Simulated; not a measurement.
Input file for the program:

Input:
```yaml
crystal:
  lattice:
    - [2.7400001704, 0.0, 0.0]
    - [-1.3700000852, 2.372909754, 0.0]
    - [0.0, 0.0, 4.39496]
  atoms:
    - { symbol: Tc, position: [0.3333333333, 0.6666666667, 0.75] }
    - { symbol: Tc, position: [0.6666666667, 0.3333333333, 0.25] }
kpoints:
  mp_grid: { grid: [14, 14, 8] }
hamiltonian:
  xc: r2scan
  dispersion: d4
  pseudopotentials: { kind: paw }
scf:
  occupations: { method: gaussian, width: 0.1 }
relax:
  f_tol: 0.02
  max_steps: 150
  cell: {}
output: { eigenvalues: true }
```

Output (shortened):

```
Pseudopotential: Tc, paw, valence charge 15
Functional definition: r2SCAN
Crystal: 2 atoms, lattice volume = 28.575 Å³
Basis set: ecut = 500 eV, 713 PW (Γ), exchange–correlation on 80×80×144 points (64 copies of the dense FFT grid, shifted against one another)
Bands: 19, of which v1, the nominal top of the filled ones, is band 15 counted from 1 (14 counted from 0)
Symmetry: 24 space group operations
Space group: P63/mmc (ITA 194), of the structure as read, at distance tolerance 3.1e-5 Å
k-points: 120 of 1568
SCF iter   1: F=—  HF=-10819.864548 eV  |F-HF|=—  |Δ(HF+E_count)|=         —  Δρ=5.96e-2  dr2=9.71e-1  dr2_τ=1.18e-1  ethr=3.10e-3  ⟨swp⟩=4.9  Hψ=9066  notcnv=0
preconditioner: auto → none
SCF iter   2: F=—  HF=-10819.624986 eV  |F-HF|=—  |Δ(HF+E_count)|=   2.40e-1  Δρ=2.58e-2  dr2=1.76e-1  dr2_τ=3.29e-2  ethr=3.10e-3  ⟨swp⟩=2.7  Hψ=4467  notcnv=0  defer=13
SCF iter   3: F=—  HF=-10819.601360 eV  |F-HF|=—  |Δ(HF+E_count)|=   2.36e-2  Δρ=4.40e-3  dr2=3.39e-3  dr2_τ=3.42e-4  ethr=5.85e-4  ⟨swp⟩=2.5  Hψ=4316  notcnv=0  defer=13
SCF iter   4: F=—  HF=-10819.602708 eV  |F-HF|=—  |Δ(HF+E_count)|=   1.35e-3  Δρ=8.53e-4  dr2=2.03e-4  dr2_τ=4.95e-5  ethr=1.13e-5  ⟨swp⟩=2.0  Hψ=4054  notcnv=0  defer=13
SCF iter   5: F=—  HF=-10819.602641 eV  |F-HF|=—  |Δ(HF+E_count)|=   6.79e-5  Δρ=1.50e-4  dr2=5.75e-6  dr2_τ=5.01e-7  ethr=6.76e-7  ⟨swp⟩=3.0  Hψ=4079  notcnv=0  defer=13
SCF iter   6: F=—  HF=-10819.602640 eV  |F-HF|=—  |Δ(HF+E_count)|=   4.85e-7  Δρ=2.56e-5  dr2=1.26e-7  dr2_τ=1.93e-8  ethr=1.92e-8  ⟨swp⟩=2.9  Hψ=4050  notcnv=0  defer=13
SCF iter   7: F=-10819.602640 eV  HF=-10819.602640 eV  |F-HF|=4.37e-10  |Δ(HF+E_count)|=   1.63e-8  Δρ=2.84e-6  dr2=1.50e-9  dr2_τ=2.94e-10  ethr=3.33e-10  ⟨swp⟩=5.2  Hψ=7830  notcnv=0
SCF 1 converged in 7 iterations: F = -10819.602640 eV  dr2 = 1.50e-9
relax step   1: F+E_penalty+E_count = -10819.60264006 eV  Δ(F+E_penalty+E_count) = +0.000e0 eV  max|allowed force component| = 4.163e-17 eV/Å  Δτ_max = 0.0000 Å  P = -3.815 GPa  Ω = 28.575 Å³  (7 SCF iters, dr2 threshold 1.00e-7 eV, accepted)
Crystal: 2 atoms, lattice volume = 27.710 Å³
Basis set: ecut = 500 eV, 699 PW (Γ), exchange–correlation on 80×80×144 points (64 copies of the dense FFT grid, shifted against one another)
iter 1 solved again at ethr=3.54e-6 eV; its pass at ethr=3.10e-3 eV (dr2=1.06e-3 eV) is discarded
SCF iter   1: F=—  HF=-10819.544519 eV  |F-HF|=—  |Δ(HF+E_count)|=         —  Δρ=1.97e-3  dr2=9.54e-4  dr2_τ=7.85e-2  ethr=3.54e-6  ⟨swp⟩=1.0  Hψ=11903  notcnv=0
preconditioner: auto → none
SCF iter   2: F=—  HF=-10819.597162 eV  |F-HF|=—  |Δ(HF+E_count)|=   5.26e-2  Δρ=9.02e-4  dr2=1.75e-4  dr2_τ=2.08e-4  ethr=3.18e-6  ⟨swp⟩=2.0  Hψ=4127  notcnv=0
SCF iter   3: F=—  HF=-10819.597118 eV  |F-HF|=—  |Δ(HF+E_count)|=   4.35e-5  Δρ=3.63e-4  dr2=1.85e-5  dr2_τ=5.26e-6  ethr=5.83e-7  ⟨swp⟩=2.0  Hψ=3171  notcnv=0
SCF iter   4: F=—  HF=-10819.597131 eV  |F-HF|=—  |Δ(HF+E_count)|=   1.32e-5  Δρ=2.09e-4  dr2=1.08e-5  dr2_τ=2.92e-6  ethr=6.18e-8  ⟨swp⟩=2.0  Hψ=3870  notcnv=0
SCF iter   5: F=—  HF=-10819.597129 eV  |F-HF|=—  |Δ(HF+E_count)|=   2.28e-6  Δρ=9.31e-5  dr2=1.92e-6  dr2_τ=2.57e-7  ethr=3.60e-8  ⟨swp⟩=2.1  Hψ=3114  notcnv=0
SCF iter   6: F=—  HF=-10819.597129 eV  |F-HF|=—  |Δ(HF+E_count)|=   4.36e-7  Δρ=3.22e-5  dr2=2.09e-7  dr2_τ=4.16e-8  ethr=6.41e-9  ⟨swp⟩=2.1  Hψ=3184  notcnv=0
SCF iter   7: F=-10819.597129 eV  HF=-10819.597129 eV  |F-HF|=3.26e-9  |Δ(HF+E_count)|=   2.93e-8  Δρ=6.18e-6  dr2=6.93e-9  dr2_τ=1.67e-9  ethr=6.67e-10  ⟨swp⟩=4.1  Hψ=7098  notcnv=0
SCF 2 converged in 7 iterations: F = -10819.597129 eV  dr2 = 6.93e-9
relax step   2: F+E_penalty+E_count = -10819.59712859 eV  Δ(F+E_penalty+E_count) = +5.511e-3 eV  max|allowed force component| = 1.850e-17 eV/Å  Δτ_max = 0.0000 Å  P = +6.311 GPa  Ω = 27.710 Å³  energy of the carried Pulay correction = +4.657e-4 eV  (7 SCF …
Crystal: 2 atoms, lattice volume = 28.243 Å³
iter 1 solved again at ethr=1.80e-6 eV; its pass at ethr=3.10e-3 eV (dr2=5.40e-4 eV) is discarded
SCF iter   1: F=—  HF=-10819.584071 eV  |F-HF|=—  |Δ(HF+E_count)|=         —  Δρ=1.48e-3  dr2=5.66e-4  dr2_τ=3.04e-2  ethr=1.80e-6  ⟨swp⟩=1.0  Hψ=12356  notcnv=0
preconditioner: auto → none
SCF iter   2: F=—  HF=-10819.607016 eV  |F-HF|=—  |Δ(HF+E_count)|=   2.29e-2  Δρ=8.37e-4  dr2=1.69e-4  dr2_τ=1.62e-4  ethr=1.80e-6  ⟨swp⟩=2.0  Hψ=4119  notcnv=0
SCF iter   3: F=—  HF=-10819.606962 eV  |F-HF|=—  |Δ(HF+E_count)|=   5.41e-5  Δρ=3.22e-4  dr2=1.96e-5  dr2_τ=5.88e-6  ethr=5.63e-7  ⟨swp⟩=2.0  Hψ=3151  notcnv=0
SCF iter   4: F=—  HF=-10819.606968 eV  |F-HF|=—  |Δ(HF+E_count)|=   6.09e-6  Δρ=2.31e-4  dr2=1.41e-5  dr2_τ=3.55e-6  ethr=6.54e-8  ⟨swp⟩=2.0  Hψ=4076  notcnv=0
SCF iter   5: F=—  HF=-10819.606965 eV  |F-HF|=—  |Δ(HF+E_count)|=   2.60e-6  Δρ=1.26e-4  dr2=3.95e-6  dr2_τ=3.69e-7  ethr=4.69e-8  ⟨swp⟩=2.0  Hψ=3111  notcnv=0
SCF iter   6: F=—  HF=-10819.606960 eV  |F-HF|=—  |Δ(HF+E_count)|=   4.89e-6  Δρ=5.11e-5  dr2=6.17e-7  dr2_τ=9.00e-8  ethr=1.32e-8  ⟨swp⟩=2.1  Hψ=3225  notcnv=0
SCF iter   7: F=—  HF=-10819.606961 eV  |F-HF|=—  |Δ(HF+E_count)|=   8.54e-7  Δρ=1.62e-5  dr2=5.91e-8  dr2_τ=1.17e-8  ethr=2.06e-9  ⟨swp⟩=2.1  Hψ=3164  notcnv=0
SCF iter   8: F=—  HF=-10819.606961 eV  |F-HF|=—  |Δ(HF+E_count)|=   1.44e-8  Δρ=3.69e-6  dr2=2.96e-9  dr2_τ=6.77e-10  ethr=1.97e-10  ⟨swp⟩=2.2  Hψ=3392  notcnv=0
SCF iter  10: F=-10819.606961 eV  HF=-10819.606961 eV  |F-HF|=7.28e-12  |Δ(HF+E_count)|=  4.91e-11  Δρ=1.62e-8  dr2=3.11e-14  dr2_τ=6.34e-15  ethr=1.00e-12  ⟨swp⟩=4.2  Hψ=11041  notcnv=0
SCF 3 converged in 10 iterations: F = -10819.606961 eV  dr2 = 3.11e-14
relax step   3: F+E_penalty+E_count = -10819.60696124 eV  Δ(F+E_penalty+E_count) = -4.321e-3 eV  max|allowed force component| = 5.089e-17 eV/Å  Δτ_max = 0.0000 Å  P = -0.121 GPa  Ω = 28.243 Å³  energy of the carried Pulay correction = +1.771e-4 eV  (10 SCF iters, accepted)
Crystal: 2 atoms, lattice volume = 28.232 Å³
iter 1 solved again at ethr=1.38e-9 eV; its pass at ethr=3.10e-3 eV (dr2=4.14e-7 eV) is discarded
SCF iter   1: F=—  HF=-10819.606962 eV  |F-HF|=—  |Δ(HF+E_count)|=         —  Δρ=4.85e-5  dr2=5.17e-7  dr2_τ=1.63e-5  ethr=1.38e-9  ⟨swp⟩=3.0  Hψ=12582  notcnv=0
preconditioner: auto → none
SCF iter   2: F=-10819.606973 eV  HF=-10819.606973 eV  |F-HF|=2.70e-8  |Δ(HF+E_count)|=   1.06e-5  Δρ=2.13e-5  dr2=6.87e-8  dr2_τ=5.79e-8  ethr=3.25e-10  ⟨swp⟩=3.1  Hψ=9479  notcnv=0
SCF 4 converged in 2 iterations: F = -10819.606973 eV  dr2 = 6.87e-8
relax step   4: F+E_penalty+E_count = -10819.60697305 eV  Δ(F+E_penalty+E_count) = -1.181e-5 eV  max|allowed force component| = 3.643e-17 eV/Å  Δτ_max = 0.0000 Å  P = +0.004 GPa  Ω = 28.232 Å³  energy of the carried Pulay correction = +1.829e-4 eV  (2 SCF …
Crystal: 2 atoms, lattice volume = 28.232 Å³
Basis set: ecut = 500 eV, 699 PW (Γ), exchange–correlation on 80×80×128 points (64 copies of the dense FFT grid, shifted against one another)
iter 1 solved again at ethr=4.13e-9 eV; its pass at ethr=3.10e-3 eV (dr2=1.24e-6 eV) is discarded
SCF iter   1: F=—  HF=-10819.606811 eV  |F-HF|=—  |Δ(HF+E_count)|=         —  Δρ=4.66e-5  dr2=1.13e-7  dr2_τ=3.44e-7  ethr=4.13e-9  ⟨swp⟩=4.0  Hψ=16985  notcnv=0
preconditioner: auto → none
SCF iter   2: F=—  HF=-10819.606811 eV  |F-HF|=—  |Δ(HF+E_count)|=   3.19e-8  Δρ=2.30e-5  dr2=1.65e-8  dr2_τ=3.93e-8  ethr=3.75e-10  ⟨swp⟩=3.0  Hψ=4160  notcnv=0
SCF iter   3: F=—  HF=-10819.606811 eV  |F-HF|=—  |Δ(HF+E_count)|=   1.56e-8  Δρ=7.64e-6  dr2=2.33e-9  dr2_τ=1.87e-9  ethr=5.50e-11  ⟨swp⟩=2.8  Hψ=3869  notcnv=0
SCF iter   4: F=-10819.606811 eV  HF=-10819.606811 eV  |F-HF|=1.46e-11  |Δ(HF+E_count)|=   2.00e-9  Δρ=5.09e-7  dr2=1.79e-11  dr2_τ=2.41e-12  ethr=1.00e-12  ⟨swp⟩=4.6  Hψ=11628  notcnv=0
SCF 5 converged in 4 iterations: F = -10819.606811 eV  dr2 = 1.79e-11
relax step   5: F+E_penalty+E_count = -10819.60681111 eV  Δ(F+E_penalty+E_count) = +1.619e-4 eV  max|allowed force component| = 4.221e-17 eV/Å  Δτ_max = 0.0000 Å  P = -0.002 GPa  Ω = 28.232 Å³  stress off target by 2.50e-2 GPa  SCF on the basis re-selected at …
basis re-selected at this cell: Δ(F+E_penalty+E_count) = +1.619e-4 eV, ΔP = -0.006 GPa vs the last step
the relaxation is at rest under the 24 symmetry operations that the run kept from its start: a minimum is not shown …
SCF converged after 4 iterations
Stability not checked: this state was not tested for a lower state beside it, because too few of the mixer's solves of this state at the end of the SCF gave a …
Free energy (F): -10819.606811 eV
Harris-Foulkes:  -10819.606811 eV  (|F-HF|=1.46e-11)
Internal energy: -10819.596312 eV  (E = F + TS)
E sigma→0 (E₀):  -10819.601562 eV
Entropy (-TS):   -0.010499 eV (-5.250 meV/atom)
Fermi energy:    22.597609 eV
--- Per-component energies (eV) ---
  E_band       = -115.173315
  E_kinetic    = 1247.947767
  E_local      = -2337.248414  (includes V_loc(G=0)·N_el)
  E_nonlocal   = 569.463465
  E_hartree    = 630.987675
  E_xc         = -469.322796
  E_vxc        = -664.928898  (∫ρ·V_xc dr)
  E_paw        = -6588.891857  (= ΣΔE_a)
  E_vpaw       = -237.402609  (= ΣTr[D̂ρ^β])
  E_aug_tail   = -0.000057  (compensation charges beyond the density's cutoff)
  E_vtau       = 45.020077  (kinetic-family band-sum trace: ∫τ·v_τ [+ j·A + Jᵃ·Aᵃ] dr)
  E_ewald      = -3871.642252
  E_disp       = -0.402760  (pairwise vdW)
  E_core_change = -0.487083  (= ΣΔE_core)
  E_smearing   = -0.010499  (= −TS)
  E_closure    = 0.000000  (closes the sum)
  Σ components = -10819.606811   (vs F -10819.606811, Δ=0.00e0)
  [band-id]    e_kinetic+e_local+e_nonlocal+2·e_hartree+e_vxc+e_vpaw+e_augmentation_tail+e_vtau = -115.173320   (vs E_band -115.173315, Δ=-4.52e-6)
--- Forces (eV/Å), atoms counted from 1 ---
  atom   1  Tc     0.00000000     0.00000000     0.00000000
  atom   2  Tc     0.00000000     0.00000000     0.00000000
  max |Σ_I F_I| component: 4.63e-18 eV/Å
--- Stress (GPa, compression-positive) ---
        0.010132       0.000000       0.000000
        0.000000       0.010132       0.000000
        0.000000       0.000000      -0.025033
  P = ⅓ Tr σ = -0.0016 GPa (-0.016 kbar)
--- Band table (eV; the first three rows and the last of 120) ---
  k-point 0: bands = ["-46.2573", "-45.9774", "-18.1869", "-16.9439", "-16.9439", "-16.7360", "-16.7360", "-16.6916", "14.8915", "16.8435", "20.9947", "20.9947", "21.0636", "21.7560", "21.7560", "22.4991", "22.4991", "24.3627", "25.3398"]
  k-point 1: bands = ["-46.2469", "-45.9883", "-18.1331", "-16.9361", "-16.9361", "-16.7521", "-16.7440", "-16.7440", "15.0750", "16.9016", "20.9018", "20.9018", "20.9644", "21.6468", "21.6468", "22.7455", "22.7455", "23.8385", "25.3520"]
  k-point 2: bands = ["-46.2171", "-46.0192", "-17.9788", "-16.9227", "-16.9138", "-16.9138", "-16.7668", "-16.7668", "15.5893", "17.0415", "20.7190", "20.7682", "20.7682", "21.3821", "21.3821", "22.6440", "23.3158", "23.3158", "25.3119"]
  k-point 119: bands = ["-45.9381", "-45.9381", "-17.8985", "-17.8985", "-17.5372", "-17.5372", "-16.9550", "-16.9550", "18.3819", "18.3819", "19.2477", "19.2477", "20.7062", "20.7062", "22.5831", "22.5831", "25.4451", "25.4451", "32.0796"]
--- Relaxed structure (4 steps of the walk, 3 accepted, 1 SCFs on fresh bases) ---
  F+E_penalty+E_count = -10819.60681111 eV   max|allowed force component| = 4.221e-17 eV/Å   (the final SCF, on the basis selected at the relaxed cell)
  cell:  # Å, volume = 28.2319 Å³
    - [2.7298936073982194, 0.0, 0.0]
    - [-1.3649468036991097, 2.3641572136356004, -3.6747787234375153e-19]
    - [0.0, -6.806203005123991e-19, 4.374388030120756]
  atoms:
    - { symbol: Tc, position: [0.33333333333333337, 0.6666666666666667, 0.7499999999999999] }
    - { symbol: Tc, position: [0.6666666666666667, 0.33333333333333337, 0.24999999999999997] }
```

Cost: very roughly 40 core-seconds on shared cores.

Space group P6_3/mmc (hcp (Mg type)). Symmetry was held in the r²SCAN+D4 relaxation. The run is not spin-polarised. The pairwise dispersion correction was not fitted to metals. Scalar-relativistic: spin–orbit coupling is off unless named, which matters more the heavier the elements.

Potentials: the later of the program's two PAW sets.

The program is a plane-wave DFT code.
